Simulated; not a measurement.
One crystal and one scan (energy against volume) at two levels, PBEsol (plane waves to 420 eV, PAW, scalar-relativistic) and PBE (plane waves to 420 eV, PAW, scalar-relativistic), each from its own relaxed cell and on its own mesh. The cell shown is that of PBEsol.

VSi2 (space group P6_422)

```xyz
9
Lattice="4.5232 0.0000 0.0000 -2.2616 3.9172 0.0000 0.0000 0.0000 6.3200" Properties=species:S:1:pos:R:3 pbc="T T T"
V     -1.1308     1.9586     2.1067
V      2.2616     0.0000     0.0000
V      1.1308     1.9586     4.2134
Si     2.2616     2.6385     0.0000
Si    -1.1542     3.2778     4.2134
Si     1.1073     0.6393     2.1067
Si     0.0000     1.2786     0.0000
Si     3.4158     0.6393     4.2134
Si     1.1542     3.2778     2.1067
```

The volume is varied about the relaxed value V₀ at fixed cell shape. The atoms relax within the cell's symmetry.

Energies are smeared free energies. VSi2 is run without spin polarisation. VSi2 was relaxed with its symmetry unable to fall. With the shape held, the modulus is that of even scaling; a crystal free to change shape is softer. Percentages come from the unrounded values. Both scans cover V/V₀ from 0.840 to 1.160.

Results of PBEsol:

| Quantity | Value |
|---|---|
| Lattice constant a (Å) | 4.523 |
| Lattice constant c (Å) | 6.320 |
| Relaxed volume (Å³/atom) | 12.44 |
| Pressure at the smallest volume (GPa) | 47.5 |
| Energy cost of the largest compression (meV/atom) | 254 |
| Energy cost of the largest expansion (meV/atom) | 143 |
| Bulk modulus at fixed cell shape B₀ (third-order Birch-Murnaghan fit) (GPa) | 187.5 |
| Pressure for 5 % compression (fit) (GPa) | 10.7 |

### Question
What does PBE give for the same quantities?

### Answer
```
quantity                                                                       PBE     PBEsol − PBE
---------------------------------------------------------------------------  -----  ---------------
Lattice constant a (Å)                                                       4.566  -0.043 (-0.9 %)
Lattice constant c (Å)                                                       6.366  -0.046 (-0.7 %)
Relaxed volume (Å³/atom)                                                     12.77   -0.33 (-2.6 %)
Pressure at the smallest volume (GPa)                                         44.3    +3.2 (+7.1 %)
Energy cost of the largest compression (meV/atom)                              243       +11 (+4 %)
Energy cost of the largest expansion (meV/atom)                                136        +7 (+5 %)
Bulk modulus at fixed cell shape B₀ (third-order Birch-Murnaghan fit) (GPa)  174.4   +13.1 (+7.5 %)
Pressure for 5 % compression (fit) (GPa)                                      10.0      +0.7 (+7 %)
```

PBEsol gives the higher value for: pressure at the smallest volume; energy cost of the largest compression; energy cost of the largest expansion; bulk modulus at fixed cell shape B₀; pressure for 5 % compression. PBEsol gives the lower value for: lattice constant a; lattice constant c; relaxed volume. Neither level is exact: the differences show how much the result hangs on the functional.

(Under strain, the slope of the energy per volume gives the stress and its curvature an elastic modulus.)
